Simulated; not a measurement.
Monolayer Sc2CTe2 (M2XT2 MXene (fcc sites)-type, P-3m1 in the vacuum cell, 5 atoms) is relaxed with PBE (plane waves, PAW). What in-plane lattice and thickness result?

a = 3.420 Å; 7.06 Å between the outermost nuclei.

Electronic character: metallic. Work function: 4.72 eV. Gap with spin–orbit coupling: none. Highest zone-centre frequency: 15.63 THz. Dynamical stability at Γ: no clearly imaginary mode.

The layer was typed in or built on a layer type; whether it exists free-standing was not checked. Symmetry was held in the PBE relaxation. The run is not spin-polarised. As this level gives no gap, phonon frequencies hold no LO–TO term and depend on the k-mesh and smearing (Fermi–Dirac, 0.1 eV here). Scalar-relativistic: spin–orbit coupling is off unless named, which matters more the heavier the elements.

Potentials: the later of the program's two PAW sets.
